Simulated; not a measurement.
Input file for the program:

Input:
```yaml
crystal:
  lattice:
    - [0.0, 3.17763, 3.17763]
    - [3.17763, 0.0, 3.17763]
    - [3.17763, 3.17763, 0.0]
  atoms:
    - { symbol: S, position: [0.25, 0.25, 0.25] }
    - { symbol: Pb, position: [0.0, 0.0, 0.0] }
kpoints:
  mp_grid: { grid: [7, 7, 7] }
basis: { xc_grid: 2 }
hamiltonian:
  xc: pbe
  pseudopotentials: { paw: { folder: ./paw }, kind: paw }
scf:
  occupations: { method: gaussian, width: 0.05 }
relax:
  f_tol: 0.02
  max_steps: 150
  cell: {}
output: { eigenvalues: true }
```

Output (shortened):

```
Pseudopotential: S, paw, valence charge 6
Pseudopotential: Pb, paw, valence charge 14
Functional definition: PBE
Crystal: 2 atoms, lattice volume = 64.171 Å³
Basis set: ecut = 420 eV, 1243 PW (Γ), exchange–correlation on 64×64×64 points (8 copies of the dense FFT grid, shifted against one another)
Bands: 14, of which v1, the nominal top of the filled ones, is band 10 counted from 1 (9 counted from 0)
Symmetry: 24 space group operations
Space group: F-43m (ITA 216), of the structure as read, at distance tolerance 4.0e-5 Å
k-points: 20 of 343 (time reversal used)
SCF iter   1: F=—  HF=-12811.879650 eV  |F-HF|=—  |Δ(HF+E_count)|=         —  Δρ=3.14e-2  dr2=1.51e0  ethr=3.10e-3  ⟨swp⟩=7.6  Hψ=1918  notcnv=0
preconditioner: auto → none
SCF iter   2: F=—  HF=-12811.527346 eV  |F-HF|=—  |Δ(HF+E_count)|=   3.52e-1  Δρ=1.71e-2  dr2=2.54e-1  ethr=3.10e-3  ⟨swp⟩=3.0  Hψ=698  notcnv=0
SCF iter   3: F=—  HF=-12811.465126 eV  |F-HF|=—  |Δ(HF+E_count)|=   6.22e-2  Δρ=5.75e-3  dr2=2.21e-2  ethr=1.27e-3  ⟨swp⟩=3.0  Hψ=598  notcnv=0
SCF iter   4: F=—  HF=-12811.467374 eV  |F-HF|=—  |Δ(HF+E_count)|=   2.25e-3  Δρ=9.76e-4  dr2=7.21e-4  ethr=1.11e-4  ⟨swp⟩=2.1  Hψ=425  notcnv=0
SCF iter   5: F=—  HF=-12811.467354 eV  |F-HF|=—  |Δ(HF+E_count)|=   1.97e-5  Δρ=2.60e-4  dr2=3.60e-5  ethr=3.60e-6  ⟨swp⟩=2.1  Hψ=461  notcnv=0
SCF iter   6: F=—  HF=-12811.467363 eV  |F-HF|=—  |Δ(HF+E_count)|=   9.39e-6  Δρ=1.12e-4  dr2=1.78e-5  ethr=1.80e-7  ⟨swp⟩=3.0  Hψ=515  notcnv=0
SCF iter   7: F=—  HF=-12811.467359 eV  |F-HF|=—  |Δ(HF+E_count)|=   4.34e-6  Δρ=3.85e-5  dr2=2.07e-6  ethr=8.92e-8  ⟨swp⟩=1.3  Hψ=303  notcnv=0
SCF iter   8: F=-12811.467358 eV  HF=-12811.467358 eV  |F-HF|=2.11e-8  |Δ(HF+E_count)|=   4.94e-7  Δρ=5.21e-6  dr2=3.29e-8  ethr=5.00e-10  ⟨swp⟩=5.0  Hψ=1330  notcnv=0
SCF 1 converged in 8 iterations: F = -12811.467358 eV  dr2 = 3.29e-8
relax step   1: F+E_penalty+E_count = -12811.46735838 eV  Δ(F+E_penalty+E_count) = +0.000e0 eV  max|allowed force component| = 6.661e-16 eV/Å  Δτ_max = 0.0000 Å  P = +6.279 GPa  Ω = 64.171 Å³  (8 SCF iters, dr2 threshold 1.00e-7 eV, accepted)
Crystal: 2 atoms, lattice volume = 74.021 Å³
Basis set: ecut = 420 eV, 1459 PW (Γ), exchange–correlation on 64×64×64 points (8 copies of the dense FFT grid, shifted against one another)
iter 1 solved again at ethr=6.46e-5 eV; its pass at ethr=3.10e-3 eV (dr2=1.29e-2 eV) is discarded
SCF iter   1: F=—  HF=-12811.627774 eV  |F-HF|=—  |Δ(HF+E_count)|=         —  Δρ=3.04e-3  dr2=1.31e-2  ethr=6.46e-5  ⟨swp⟩=1.6  Hψ=2360  notcnv=0
preconditioner: auto → none
SCF iter   2: F=—  HF=-12811.626994 eV  |F-HF|=—  |Δ(HF+E_count)|=   7.80e-4  Δρ=1.49e-3  dr2=2.39e-3  ethr=6.46e-5  ⟨swp⟩=2.0  Hψ=424  notcnv=0
SCF iter   3: F=—  HF=-12811.627511 eV  |F-HF|=—  |Δ(HF+E_count)|=   5.17e-4  Δρ=7.86e-4  dr2=8.69e-4  ethr=1.19e-5  ⟨swp⟩=2.1  Hψ=394  notcnv=0
SCF iter   4: F=—  HF=-12811.627604 eV  |F-HF|=—  |Δ(HF+E_count)|=   9.30e-5  Δρ=1.71e-4  dr2=1.68e-5  ethr=4.35e-6  ⟨swp⟩=2.3  Hψ=369  notcnv=0
SCF iter   5: F=—  HF=-12811.627625 eV  |F-HF|=—  |Δ(HF+E_count)|=   2.19e-5  Δρ=4.30e-5  dr2=9.70e-7  ethr=8.40e-8  ⟨swp⟩=2.1  Hψ=369  notcnv=0
SCF iter   6: F=-12811.627627 eV  HF=-12811.627627 eV  |F-HF|=2.03e-8  |Δ(HF+E_count)|=   1.98e-6  Δρ=3.44e-6  dr2=4.51e-9  ethr=1.00e-9  ⟨swp⟩=8.0  Hψ=1531  notcnv=0
SCF 2 converged in 6 iterations: F = -12811.627627 eV  dr2 = 4.51e-9
relax step   2: F+E_penalty+E_count = -12811.62762742 eV  Δ(F+E_penalty+E_count) = -1.603e-1 eV  max|allowed force component| = 5.921e-16 eV/Å  Δτ_max = 0.0000 Å  P = -0.272 GPa  Ω = 74.021 Å³  energy of the carried Pulay correction = -1.194e-3 eV  (6 SCF …
Crystal: 2 atoms, lattice volume = 73.552 Å³
iter 1 solved again at ethr=2.76e-7 eV; its pass at ethr=3.10e-3 eV (dr2=5.53e-5 eV) is discarded
SCF iter   1: F=—  HF=-12811.628159 eV  |F-HF|=—  |Δ(HF+E_count)|=         —  Δρ=1.28e-4  dr2=2.26e-5  ethr=2.76e-7  ⟨swp⟩=3.2  Hψ=2111  notcnv=0
preconditioner: auto → none
SCF iter   2: F=—  HF=-12811.628157 eV  |F-HF|=—  |Δ(HF+E_count)|=   1.97e-6  Δρ=6.23e-5  dr2=3.91e-6  ethr=1.13e-7  ⟨swp⟩=2.0  Hψ=342  notcnv=0
SCF iter   3: F=—  HF=-12811.628158 eV  |F-HF|=—  |Δ(HF+E_count)|=   9.92e-7  Δρ=3.40e-5  dr2=1.80e-6  ethr=1.95e-8  ⟨swp⟩=2.0  Hψ=360  notcnv=0
SCF iter   4: F=-12811.628157 eV  HF=-12811.628157 eV  |F-HF|=3.03e-8  |Δ(HF+E_count)|=   1.34e-7  Δρ=7.82e-6  dr2=3.43e-8  ethr=9.27e-10  ⟨swp⟩=4.2  Hψ=1249  notcnv=0
SCF 3 converged in 4 iterations: F = -12811.628157 eV  dr2 = 3.43e-8
relax step   3: F+E_penalty+E_count = -12811.62815748 eV  Δ(F+E_penalty+E_count) = -5.301e-4 eV  max|allowed force component| = 4.996e-16 eV/Å  Δτ_max = 0.0000 Å  P = -0.052 GPa  Ω = 73.552 Å³  energy of the carried Pulay correction = -1.141e-3 eV  (4 SCF …
Crystal: 2 atoms, lattice volume = 73.447 Å³
iter 1 solved again at ethr=1.43e-8 eV; its pass at ethr=3.10e-3 eV (dr2=2.86e-6 eV) is discarded
SCF iter   1: F=—  HF=-12811.628188 eV  |F-HF|=—  |Δ(HF+E_count)|=         —  Δρ=2.99e-5  dr2=1.22e-6  ethr=1.43e-8  ⟨swp⟩=3.1  Hψ=2103  notcnv=0
preconditioner: auto → none
SCF iter   2: F=—  HF=-12811.628187 eV  |F-HF|=—  |Δ(HF+E_count)|=   6.04e-7  Δρ=1.56e-5  dr2=2.34e-7  ethr=6.10e-9  ⟨swp⟩=2.1  Hψ=344  notcnv=0
SCF iter   3: F=—  HF=-12811.628187 eV  |F-HF|=—  |Δ(HF+E_count)|=   1.62e-7  Δρ=8.51e-6  dr2=1.26e-7  ethr=1.17e-9  ⟨swp⟩=2.0  Hψ=360  notcnv=0
SCF iter   4: F=-12811.628187 eV  HF=-12811.628187 eV  |F-HF|=1.94e-9  |Δ(HF+E_count)|=   1.40e-8  Δρ=2.02e-6  dr2=2.34e-9  ethr=3.42e-11  ⟨swp⟩=4.0  Hψ=1199  notcnv=0
SCF 4 converged in 4 iterations: F = -12811.628187 eV  dr2 = 2.34e-9
relax step   4: F+E_penalty+E_count = -12811.62818732 eV  Δ(F+E_penalty+E_count) = -2.984e-5 eV  max|allowed force component| = 5.551e-16 eV/Å  Δτ_max = 0.0000 Å  P = -0.002 GPa  Ω = 73.447 Å³  energy of the carried Pulay correction = -1.129e-3 eV  (4 SCF …
Crystal: 2 atoms, lattice volume = 73.447 Å³
iter 1 solved again at ethr=2.99e-7 eV; its pass at ethr=3.10e-3 eV (dr2=5.98e-5 eV) is discarded
SCF iter   1: F=—  HF=-12811.629181 eV  |F-HF|=—  |Δ(HF+E_count)|=         —  Δρ=1.63e-4  dr2=3.56e-6  ethr=2.99e-7  ⟨swp⟩=3.5  Hψ=2757  notcnv=0
preconditioner: auto → none
SCF iter   2: F=—  HF=-12811.629227 eV  |F-HF|=—  |Δ(HF+E_count)|=   4.60e-5  Δρ=7.60e-5  dr2=6.38e-7  ethr=1.78e-8  ⟨swp⟩=2.0  Hψ=441  notcnv=0
SCF iter   3: F=—  HF=-12811.629239 eV  |F-HF|=—  |Δ(HF+E_count)|=   1.15e-5  Δρ=1.80e-5  dr2=9.35e-8  ethr=3.19e-9  ⟨swp⟩=2.4  Hψ=419  notcnv=0
SCF iter   4: F=—  HF=-12811.629239 eV  |F-HF|=—  |Δ(HF+E_count)|=   6.31e-7  Δρ=5.82e-6  dr2=3.90e-8  ethr=4.68e-10  ⟨swp⟩=3.0  Hψ=485  notcnv=0
SCF iter   5: F=—  HF=-12811.629239 eV  |F-HF|=—  |Δ(HF+E_count)|=   1.12e-8  Δρ=1.27e-6  dr2=4.37e-10  ethr=1.95e-10  ⟨swp⟩=2.1  Hψ=340  notcnv=0
SCF iter   6: F=-12811.629239 eV  HF=-12811.629239 eV  |F-HF|=9.09e-12  |Δ(HF+E_count)|=   1.69e-9  Δρ=1.05e-7  dr2=3.96e-12  ethr=1.00e-12  ⟨swp⟩=6.0  Hψ=1523  notcnv=0
SCF 5 converged in 6 iterations: F = -12811.629239 eV  dr2 = 3.96e-12
relax step   5: F+E_penalty+E_count = -12811.62923916 eV  Δ(F+E_penalty+E_count) = -1.052e-3 eV  max|allowed force component| = 6.661e-16 eV/Å  Δτ_max = 0.0000 Å  P = -0.005 GPa  Ω = 73.447 Å³  stress off target by 4.59e-3 GPa  SCF on the basis re-selected at …
basis re-selected at this cell: Δ(F+E_penalty+E_count) = -1.052e-3 eV, ΔP = -0.002 GPa vs the last step
the relaxation is at rest under the 24 symmetry operations that the run kept from its start: a minimum is not shown …
SCF converged after 6 iterations
Free energy (F): -12811.629239 eV
Harris-Foulkes:  -12811.629239 eV  (|F-HF|=9.09e-12)
Internal energy: -12811.629239 eV  (E = F + TS)
E sigma→0 (E₀):  -12811.629239 eV
Fermi energy:    5.008358 eV
--- Per-component energies (eV) ---
  E_band       = -124.178549
  E_kinetic    = 395.673910
  E_local      = -1545.979318  (includes V_loc(G=0)·N_el)
  E_nonlocal   = 339.243492
  E_hartree    = 590.645628
  E_xc         = -294.763467
  E_vxc        = -220.261733  (∫ρ·V_xc dr)
  E_paw        = -10998.523383  (= ΣΔE_a)
  E_vpaw       = -274.146203  (= ΣTr[D̂ρ^β])
  E_aug_tail   = -0.000008  (compensation charges beyond the density's cutoff)
  E_ewald      = -1297.926094
  E_smearing   =  0.000000  (= −TS)
  E_closure    =  0.000000  (closes the sum)
  Σ components = -12811.629239   (vs F -12811.629239, Δ=0.00e0)
  [band-id]    e_kinetic+e_local+e_nonlocal+2·e_hartree+e_vxc+e_vpaw+e_augmentation_tail = -124.178603   (vs E_band -124.178549, Δ=-5.47e-5)
--- Forces (eV/Å), atoms counted from 1 ---
  atom   1  S      0.00000000     0.00000000     0.00000000
  atom   2  Pb     0.00000000     0.00000000     0.00000000
  max |Σ_I F_I| component: 2.96e-16 eV/Å
--- Stress (GPa, compression-positive) ---
       -0.004587       0.000000       0.000000
        0.000000      -0.004587       0.000000
        0.000000       0.000000      -0.004587
  P = ⅓ Tr σ = -0.0046 GPa (-0.046 kbar)
--- Band table (eV; the first three rows and the last of 20) ---
  k-point 0: bands = ["-12.0067", "-12.0067", "-12.0067", "-11.9741", "-11.9741", "-7.8510", "-1.3628", "2.9692", "2.9692", "2.9692", "7.1301", "7.1301", "7.1301", "9.9157"]
  k-point 1: bands = ["-12.0118", "-12.0044", "-12.0044", "-11.9739", "-11.9739", "-7.7424", "-1.6879", "2.8620", "2.8620", "3.0139", "6.9669", "7.3111", "7.3111", "10.7959"]
  k-point 2: bands = ["-12.0232", "-12.0002", "-12.0002", "-11.9725", "-11.9725", "-7.4669", "-2.3840", "2.6488", "2.6488", "2.9332", "7.3085", "7.6372", "7.6372", "11.6363"]
  k-point 19: bands = ["-12.0441", "-11.9929", "-11.9844", "-11.9766", "-11.9698", "-6.8989", "-3.3620", "1.4154", "1.8401", "4.4979", "6.9707", "7.7873", "9.4159", "10.5910"]
--- Relaxed structure (4 steps of the walk, 4 accepted, 1 SCFs on fresh bases) ---
  F+E_penalty+E_count = -12811.62923916 eV   max|allowed force component| = 6.661e-16 eV/Å   (the final SCF, on the basis selected at the relaxed cell)
  cell:  # Å, volume = 73.4472 Å³
    - [0.0, 3.3239037909362277, 3.3239037909362277]
    - [3.323903790936227, 0.0, 3.3239037909362277]
    - [3.323903790936227, 3.3239037909362277, 0.0]
  atoms:
    - { symbol: S, position: [0.25, 0.25, 0.25] }
    - { symbol: Pb, position: [0.0, 0.0, 0.0] }
```

Cost: very roughly 23 core-seconds on shared cores.

The start of the workflow was typed in or built on a structure type; neither database checked (COD, Materials Project) lists it. It is not the phase usual at ambient conditions (space group No. 225). The PBE relaxation kept the symmetry of its start; its stability against distortions is not shown here. Scalar-relativistic: spin–orbit coupling is off unless named, which matters more the heavier the elements.

Potentials: the earlier of the program's two PAW sets.

The program is a plane-wave DFT code.
